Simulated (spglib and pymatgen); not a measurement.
## As2Ru structure problem

Here is the system:

```xyz
6
Lattice="5.4356 0.0000 0.0000 0.0000 6.2059 0.0000 0.0000 0.0000 3.0012" Properties=species:S:1:pos:R:3 pbc="T T T"
As     1.7895     5.3765     1.5006
As     3.6461     0.8294     1.5006
As     4.5073     3.9324     0.0000
As     0.9283     2.2735     0.0000
Ru     2.7178     3.1030     1.5006
Ru     0.0000     0.0000     0.0000
```

Question: Find the space group, the conventional cell and the occupied Wyckoff positions.

Answer: Orthorhombic, point group mmm, Pearson symbol oP6; the primitive cell holds 6 atoms. Sites, in one of the equivalent choices of origin:

Space group Pnnm (No. 58); a = 5.4356 Å, b = 6.2059 Å, c = 3.0012 Å, α = β = γ = 90.00°

```tsv
atom	site	symmetry	x	y	z
As	4g	..m	0.1708	0.3663	0.0000
Ru	2a	..2/m	0.0000	0.0000	0.0000
```

The structure is the DFT-relaxed one (GGA, GGA+U or r2SCAN) of Materials Project entry mp-766. Worked out with spglib and pymatgen to 0.01 Å.
